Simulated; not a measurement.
PbO2 (rutile, space group No. 136) at seven volumes, the unnamed program at the PBEsol level (PAW), shape and atoms relaxed at each. One row is withheld.

```csv
V (Å³/atom),P (GPa)
12.922,15.29
13.348,9.26
13.774,?
14.200,0.00
14.626,-3.36
15.052,-6.05
15.478,-8.16
```

Fit the shown pressures and predict the withheld one.

P = (3/2)B₀(x^(7/2) − x^(5/2))[1 + (3/4)(B′ − 4)(x − 1)] with x = (V₀/V)^(2/3). Least squares on the six rows gives V₀ = 14.202 Å³/atom, B₀ = 123 GPa, B′ = 5.90. At V = 13.774, x = 1.0206 and P = 4.12 GPa. The run itself gave 4.19 GPa.

Space group P4_2/mnm (rutile). The PBEsol relaxations kept the symmetry of their start. Distortions were tested only at the zone centre and at 14.200 Å³/atom, where the lowest optical mode is very soft (7 cm⁻¹). Under pressure PbO2 turns to the orthorhombic CaCl2 type, so the compressed rows describe rutile held in its symmetry, not necessarily the stable structure. Scalar-relativistic: spin–orbit coupling is off unless named, which matters more the heavier the elements.

Potentials: the later of the program's two PAW sets.
